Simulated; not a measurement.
La₂In:
```
La2In
1.0
    5.65711     0.00000     0.00000
   -2.82856     4.89920     0.00000
    0.00000     0.00000     7.16371
La In
4 2
Cartesian
  0.00000   0.00000   0.00000
  0.00000   0.00000   3.58185
  2.82856   1.63307   1.79093
  0.00000   3.26613   5.37278
  0.00000   3.26613   1.79093
  2.82856   1.63307   5.37278
```
The run started spin-polarised and ended ferromagnetic, with 1.87 μB per cell.

Relaxed with r²SCAN. Special points in fractions of this cell's reciprocal vectors: Γ (0.000, 0.000, 0.000); M (0.500, 0.000, 0.000); K (0.333, 0.333, 0.000); A (0.000, 0.000, 0.500); L (0.500, 0.000, 0.500); H (0.333, 0.333, 0.500).

Task: List the band energies nearest the Fermi level at these points for DFT-r²SCAN with PAW potentials.

Result: In eV from the Fermi level; about four levels below and three above (degenerate sets whole), none deeper than 8.9 eV; points with the same levels are listed once.

| k | below | above |
|---|---|---|
| Γ ↑ | -0.77 -0.77 -0.59 -0.59 | 0.12 0.12 1.28 |
| M ↑ | -0.43 -0.39 -0.22 -0.19 | 0.37 0.37 0.85 |
| K ↑ | -0.72 -0.59 -0.59 -0.16 | 0.51 0.51 0.96 |
| A ↑ | -0.19 -0.19 -0.19 -0.19 | 0.84 0.84 1.79 1.79 1.79 1.79 |
| L ↑ | -0.05 -0.05 -0.03 -0.03 | 0.96 0.96 1.43 1.43 |
| H ↑ | -1.26 -1.26 -1.03 -1.03 | 0.21 0.21 0.27 0.27 |
| Γ ↓ | -0.55 -0.55 -0.19 -0.19 | 0.92 0.92 1.15 |
| M ↓ | -0.44 -0.32 -0.27 -0.14 | 0.44 0.85 0.90 |
| K ↓ | -1.43 -0.44 -0.44 -0.20 | 0.20 0.87 1.04 1.04 |
| A ↓ | -1.57 -1.57 -1.57 -1.57 -1.22 -1.22 | 0.54 0.54 0.54 0.54 |
| L ↓ | -0.80 -0.80 -0.57 -0.57 | 0.59 0.59 0.69 0.69 |
| H ↓ | -1.17 -1.17 -0.72 -0.72 | 0.86 0.86 0.96 0.96 |

Space group P6_3/mmc. The workflow started from a Materials Project entry (that database holds measured and hypothetical structures alike); the Crystallography Open Database copy checked does not list it. With La and In taken as one species the cell has the higher symmetry P6/mmm, so it may be an ordered model of a mixed-site phase. Whether it is the stable phase at ambient conditions was not checked. The cell was relaxed with r²SCAN under the symmetry of its start; its stability against distortions is not shown here. The final state is ferromagnetic, chosen from 3 collinear starts compared on coarse meshes (ties went to the first, and starts can fall back to one state), not a proven ground state. Other orbital occupations within this spin state were not tried. Point labels and valley counts follow the cell and symmetry of the run. Spin–orbit coupling is left out wherever it is not named.

Potentials: the earlier of the program's two PAW sets. The files were generated under PBE; for other functionals the program regenerates the frozen cores, and for LDA and PBEsol the local potential too.
